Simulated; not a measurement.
SiSnO₃ in space group P4mm (No. 99; Si on 1b, Sn on 1a, O on 1b, O on 2c) at seven volumes, plane-wave PAW PBEsol, shape and atoms relaxed at each. One row is withheld.

| V (Å³/atom) | P (GPa) | gap on the k-mesh (eV) |
|---|---|---|
| 10.254 | 10.31 | 0.50 |
| 10.592 | 6.41 | 0.53 |
| 10.930 | ? | ? |
| 11.268 | 0.00 | 0.71 |
| 11.606 | -2.67 | 0.82 |
| 11.945 | -5.06 | 0.92 |
| 12.283 | -7.14 | 1.00 |

Task: Fit the shown pressures and predict the withheld one.

Result: Third-order Birch–Murnaghan: P = (3/2)B₀(x^(7/2) − x^(5/2))[1 + (3/4)(B′ − 4)(x − 1)] with x = (V₀/V)^(2/3). Least squares on the six rows gives V₀ = 11.267 Å³/atom, B₀ = 94.68 GPa, B′ = 3.10. At V = 10.930, x = 1.0205 and P = 3.01 GPa. The run itself gave 2.99 GPa.

Task: Do the same for the gap.

Result: A parabola in y = ln(V/V₀) gives E_g = 0.71 + (3.0)y + (6)y² eV; at y = -0.0304 that is 0.63 eV. The run gave 0.60 eV.

A made-up cell: these elements were put on the sites of a structure type; neither database checked (COD, Materials Project) lists it. Whether it is the stable phase at ambient conditions was not checked. Symmetry was held in the PBEsol relaxation; its stability against distortions is not shown here. Spin–orbit coupling is left out wherever it is not named.

Potentials: the later of the program's two PAW sets.
